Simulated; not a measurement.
# RaRh in the CsCl-type structure

Level of theory: DFT, PBE, scalar-relativistic, no spin polarisation; plane waves to 600 eV with PAW datasets, Γ-centred 8×8×8 mesh, 0.05 eV Gaussian smearing; PAW files: the program's generated set soft_2.

```xyz
2
Lattice="3.9928 0.0000 0.0000 0.0000 3.9928 0.0000 0.0000 0.0000 3.9928" Properties=species:S:1:pos:R:3 pbc="T T T"
Ra    0.0000    0.0000    0.0000
Rh    1.9964    1.9964    1.9964
```

This is a trial structure made by placing the elements on a prototype's sites, so it needn't be the stable form.

At this volume the pressure is -3.4 GPa, so the search was stopped short, and this level's equilibrium lies at a smaller volume.

The cell has space group Pm-3m (read at 0.01 Å). In it the stress is -3.41, -3.41, -3.41, 0.00, 0.00, 0.00 GPa and the largest force component 0.000 eV/Å. Each change below starts from this cell, without further relaxation. Stress is in GPa, positive in compression, in the order xx, yy, zz, yz, xz, xy; energies are counted from the cell above and are free energies with the smearing's entropy, which match forces and stress in a metal.

Task: What happens when atom 1 (Ra) is moved by 0.05 Å along x?

Result: The energy changes by 1.3 meV per cell, and the force on it along the shift is -0.051 eV/Å (−F/u = 1.02 eV/Å²). Stress: -3.41, -3.40, -3.40, 0.00, 0.00, 0.00.
| atom | Fx (eV/Å) | Fy | Fz |
| --- | --- | --- | --- |
| Ra1 | -0.051 | 0.000 | 0.000 |
| Rh2 | 0.051 | 0.000 | 0.000 |
In a harmonic crystal the energy would rise by −½F·u = ½ × 1.02 × 0.05² eV = 1.3 meV, which matches.

Task: What happens when atom 1 (Ra) is moved by 0.08 Å along z?

Result: The energy changes by 3.3 meV per cell, and the force on it along the shift is -0.081 eV/Å (−F/u = 1.01 eV/Å²). Stress: -3.37, -3.37, -3.41, 0.00, 0.00, 0.00.
```
atom  Fx (eV/Å)     Fy      Fz
 Ra1      0.000  0.000  -0.081
 Rh2      0.000  0.000   0.081
```
In a harmonic crystal the energy would rise by −½F·u = ½ × 1.01 × 0.08² eV = 3.2 meV, which matches.

Task: What stress follows from an engineering strain of 2 % in xz, atoms carried along?

Result: -3.41, -3.41, -3.41, 0.00, -0.09, 0.00 GPa; the energy changes by 0.2 meV per cell. So small a shear stiffness is near an instability, and in a metal within what the mesh can shift.
The change of the stress over the strain gives a clamped-atom stiffness of about 4.3 GPa for this component.

Task: What stress follows from an engineering strain of 1 % in xz, atoms carried along?

Result: -3.41, -3.41, -3.41, 0.00, -0.04, 0.00 GPa; the energy changes by 0.1 meV per cell. So small a shear stiffness is near an instability, and in a metal within what the mesh can shift.
The change of the stress over the strain gives a clamped-atom stiffness of about 4.3 GPa for this component.

Task: All atoms and the cell are disturbed at random:
```xyz
2
Lattice="4.0961 -0.0188 0.0256 -0.0188 4.0883 0.0101 0.0256 0.0101 3.9569" Properties=species:S:1:pos:R:3 pbc="T T T"
Ra   -0.0068    0.0149    0.0619
Rh    2.0582    2.0249    1.9344
```
Give the energy change, the stress and the forces.

Result: 73.1 meV per cell; stress -4.48, -4.44, -3.73, -0.01, -0.05, 0.03 GPa.
| atom | Fx (eV/Å) | Fy | Fz |
| --- | --- | --- | --- |
| Ra1 | 0.015 | -0.024 | -0.098 |
| Rh2 | -0.015 | 0.024 | 0.098 |

Task: All atoms and the cell are disturbed at random:
```
CELL_PARAMETERS angstrom
4.03751 0.07686 0.00304
0.07686 4.02450 -0.06372
0.00304 -0.06372 4.00848
ATOMIC_POSITIONS crystal
Ra 0.00033 0.97109 0.00081
Rh 0.49967 0.52891 0.49919
```
Give the energy change, the stress and the forces.

Result: 58.9 meV per cell; stress -3.66, -3.86, -3.51, 0.11, -0.03, -0.14 GPa.
```
atom  Fx (eV/Å)      Fy      Fz
 Ra1     -0.020   0.199   0.008
 Rh2      0.020  -0.199  -0.008
```

No spin–orbit coupling, a notable omission for heavy elements.

Timing: 7 timed runs behind this (PBE single point; inputs of 2 atoms) took 11 to 51 s of wall time each (median 16 s), on 2 threads (processor not recorded). The program was a development build.
